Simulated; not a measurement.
A run. Input:

Input:
```yaml
crystal:
  lattice:
    - [5.2667857383, 0.0, 0.0]
    - [-2.6333928692, 4.5611702457, 0.0]
    - [0.0, 0.0, 4.2696721705]
  atoms:
    - { symbol: Zr, position: [0.6666666667, 0.3333333333, 0.75] }
    - { symbol: Zr, position: [0.3333333333, 0.6666666667, 0.25] }
    - { symbol: Ni, position: [0.1552730567, 0.3105461134, 0.75] }
    - { symbol: Ni, position: [0.8447269433, 0.6894538866, 0.25] }
    - { symbol: Ni, position: [0.8447269433, 0.1552730567, 0.25] }
    - { symbol: Ni, position: [0.1552730567, 0.8447269433, 0.75] }
    - { symbol: Ni, position: [0.6894538866, 0.8447269433, 0.75] }
    - { symbol: Ni, position: [0.3105461134, 0.1552730567, 0.25] }
kpoints:
  mp_grid: { grid: [9, 9, 10] }
  band_path:
    path:
      - [[0.0, 0.0, 0.0], [0.5, 0.0, 0.0], [0.3333333333, 0.3333333333, 0.0], [0.0, 0.0, 0.0], [0.0, 0.0, 0.5], [0.5, 0.0, 0.5], [0.3333333333, 0.3333333333, 0.5], [0.0, 0.0, 0.5]]  # Γ-M-K-Γ-A-L-H-A
      - [[0.5, 0.0, 0.5], [0.5, 0.0, 0.0]]  # L-M
      - [[0.3333333333, 0.3333333333, 0.5], [0.3333333333, 0.3333333333, 0.0]]  # H-K
    npoints: 12
hamiltonian:
  xc: r2scan
  pseudopotentials: { kind: paw }
scf:
  n_extra_bands: 16
  convergence: { dr2_threshold: 0.0000000001 }
  occupations: { method: gaussian, width: 0.1 }
checkpoint: { write: metal.run }
output:
  forces: true
  stress: true
  eigenvalues: true
  cutoff_correction: 700 eV
  dos:
    e_range: [-15.0, 12.0]
    de: 0.05
    nscf_kmesh: { grid: [14, 14, 15] }
    projected: { site_lists: { cell: [Ni, Zr] } }
```

Output (shortened):

```
Pseudopotential: Zr, paw, valence charge 12
Pseudopotential: Ni, paw, valence charge 18
Functional definition: r2SCAN
Crystal: 8 atoms, lattice volume = 102.569 Å³
Basis set: ecut = 500 eV, 2667 PW (Γ), exchange–correlation on 160×160×128 points (64 copies of the dense FFT grid, shifted against one another)
Bands: 82, of which v1, the nominal top of the filled ones, is band 66 counted from 1 (65 counted from 0)
Symmetry: 24 space group operations
Space group: P63/mmc (ITA 194), of the structure as read, at distance tolerance 4.7e-5 Å
k-points: 72 of 810
SCF iter   1: F=—  HF=-43465.092735 eV  |F-HF|=—  |Δ(HF+E_count)|=         —  Δρ=3.90e-2  dr2=1.49e0  dr2_τ=2.72e-1  ethr=1.77e-3  ⟨swp⟩=5.0  Hψ=18300  notcnv=0  defer=162
preconditioner: auto → Kerker (q_TF=auto, 2.845 Å⁻¹)
SCF iter   2: F=—  HF=-43465.452089 eV  |F-HF|=—  |Δ(HF+E_count)|=   3.59e-1  Δρ=3.37e-2  dr2=6.24e-1  dr2_τ=2.85e-2  ethr=1.13e-3  ⟨swp⟩=3.0  Hψ=9902  notcnv=0  defer=594
SCF iter   3: F=—  HF=-43465.367614 eV  |F-HF|=—  |Δ(HF+E_count)|=   8.45e-2  Δρ=1.31e-2  dr2=1.94e-1  dr2_τ=5.91e-4  ethr=4.73e-4  ⟨swp⟩=2.8  Hψ=8290  notcnv=0  defer=594
SCF iter   4: F=—  HF=-43465.346893 eV  |F-HF|=—  |Δ(HF+E_count)|=   2.07e-2  Δρ=4.40e-3  dr2=8.67e-3  dr2_τ=4.29e-4  ethr=1.47e-4  ⟨swp⟩=1.6  Hψ=7505  notcnv=0  defer=590
SCF iter   5: F=—  HF=-43465.347954 eV  |F-HF|=—  |Δ(HF+E_count)|=   1.06e-3  Δρ=7.83e-4  dr2=6.13e-4  dr2_τ=2.66e-5  ethr=6.57e-6  ⟨swp⟩=2.0  Hψ=10140  notcnv=0  defer=590
SCF iter   6: F=—  HF=-43465.348310 eV  |F-HF|=—  |Δ(HF+E_count)|=   3.56e-4  Δρ=1.13e-3  dr2=1.27e-3  dr2_τ=8.43e-6  ethr=4.64e-7  ⟨swp⟩=2.0  Hψ=7742  notcnv=0  defer=590
SCF iter   7: F=—  HF=-43465.348268 eV  |F-HF|=—  |Δ(HF+E_count)|=   4.19e-5  Δρ=5.81e-4  dr2=3.00e-4  dr2_τ=2.44e-6  ethr=4.64e-7  ⟨swp⟩=1.5  Hψ=5457  notcnv=0  defer=590
SCF iter   8: F=—  HF=-43465.348254 eV  |F-HF|=—  |Δ(HF+E_count)|=   1.41e-5  Δρ=1.37e-4  dr2=1.56e-5  dr2_τ=1.58e-7  ethr=2.27e-7  ⟨swp⟩=1.3  Hψ=5375  notcnv=0  defer=590
SCF iter  13: F=-43465.348254 eV  HF=-43465.348254 eV  |F-HF|=7.28e-12  |Δ(HF+E_count)|=  1.46e-11  Δρ=1.64e-7  dr2=1.98e-11  dr2_τ=3.37e-13  ethr=1.00e-12  ⟨swp⟩=3.5  Hψ=21469  notcnv=0
SCF 1 converged in 13 iterations: F = -43465.348254 eV  dr2 = 1.98e-11
NSCF: frozen V_eff on 111 k-points
NSCF: frozen V_eff on 192 k-points
SCF converged after 13 iterations
Free energy (F): -43465.348254 eV
Harris-Foulkes:  -43465.348254 eV  (|F-HF|=7.28e-12)
Internal energy: -43465.333722 eV  (E = F + TS)
E sigma→0 (E₀):  -43465.340988 eV
Entropy (-TS):   -0.014533 eV (-1.817 meV/atom)
Estimated correction to a cutoff of 700 eV: -0.019848 eV
Fermi energy:    18.033172 eV
--- Per-component energies (eV) ---
  E_band       = -1981.007144
  E_kinetic    = 2375.581484
  E_local      = -23983.003171  (includes V_loc(G=0)·N_el)
  E_nonlocal   = 4001.540074
  E_hartree    = 10109.193505
  E_xc         = -788.408792
  E_vxc        = -1131.349823  (∫ρ·V_xc dr)
  E_paw        = -15814.183015  (= ΣΔE_a)
  E_vpaw       = -3540.178110  (= ΣTr[D̂ρ^β])
  E_aug_tail   = 0.001412  (compensation charges beyond the density's cutoff)
  E_vtau       = 78.014803  (kinetic-family band-sum trace: ∫τ·v_τ [+ j·A + Jᵃ·Aᵃ] dr)
  E_ewald      = -19363.925324
  E_core_change = -2.129895  (= ΣΔE_core)
  E_smearing   = -0.014533  (= −TS)
  E_closure    =  0.000000  (closes the sum)
  Σ components = -43465.348254   (vs F -43465.348254, Δ=0.00e0)
  [band-id]    e_kinetic+e_local+e_nonlocal+2·e_hartree+e_vxc+e_vpaw+e_augmentation_tail+e_vtau = -1981.006322   (vs E_band -1981.007144, Δ=8.22e-4)
--- Forces (eV/Å), atoms counted from 1 ---
  atom   1  Zr     0.00000000     0.00000000     0.00000000
  atom   2  Zr     0.00000000     0.00000000     0.00000000
  atom   3  Ni     0.00000000    -0.00009438     0.00000000
  atom   4  Ni     0.00000000     0.00009438     0.00000000
  atom   5  Ni     0.00008174    -0.00004719     0.00000000
  atom   6  Ni    -0.00008174     0.00004719     0.00000000
  atom   7  Ni     0.00008174     0.00004719     0.00000000
  atom   8  Ni    -0.00008174    -0.00004719     0.00000000
  max |Σ_I F_I| component: 3.01e-17 eV/Å
--- Stress (GPa, compression-positive) ---
        0.001076       0.000000       0.000000
        0.000000       0.001076       0.000000
        0.000000       0.000000       0.001929
  P = ⅓ Tr σ = 0.0014 GPa (0.014 kbar)
--- Band table (eV; the first three rows and the last of 72) ---
  k-point 0: bands = ["-88.8808", "-88.8649", "-88.8647", "-88.8647", "-88.8568", "-88.8568", "-47.8738", "-47.8738", "-47.8599", "-47.8599", "-47.8364", "-47.8353", "-47.8264", "-47.8120", "-47.8003", "-47.7841", "-47.7841", "-47.7261", "-47.7261", …
  k-point 1: bands = ["-88.8805", "-88.8653", "-88.8645", "-88.8645", "-88.8570", "-88.8570", "-47.8747", "-47.8747", "-47.8611", "-47.8611", "-47.8355", "-47.8351", "-47.8267", "-47.8092", "-47.8012", "-47.7815", "-47.7815", "-47.7267", "-47.7267", …
  k-point 2: bands = ["-88.8793", "-88.8664", "-88.8639", "-88.8639", "-88.8576", "-88.8576", "-47.8767", "-47.8767", "-47.8644", "-47.8644", "-47.8345", "-47.8329", "-47.8276", "-47.8038", "-47.8017", "-47.7744", "-47.7744", "-47.7286", "-47.7286", …
  k-point 71: bands = ["-88.8713", "-88.8713", "-88.8623", "-88.8623", "-88.8608", "-88.8608", "-47.8740", "-47.8740", "-47.8687", "-47.8687", "-47.8278", "-47.8278", "-47.8138", "-47.8138", "-47.7553", "-47.7553", "-47.7479", "-47.7479", "-47.7457", …
```

Cost: roughly 4 core-minutes on shared cores.

Space group P6_3/mmc. The first step of the workflow began from a Materials Project structure, measured or hypothetical; the Crystallography Open Database files this formula in space group No. 194, but the cells were not matched. Its standing as an ambient phase is unchecked. The r²SCAN relaxation kept the symmetry of its start; its stability against distortions is not shown here. No spin polarisation was allowed. Spin–orbit coupling is left out wherever it is not named.

Potentials: the later of the program's two PAW sets.

The program is a plane-wave DFT code.
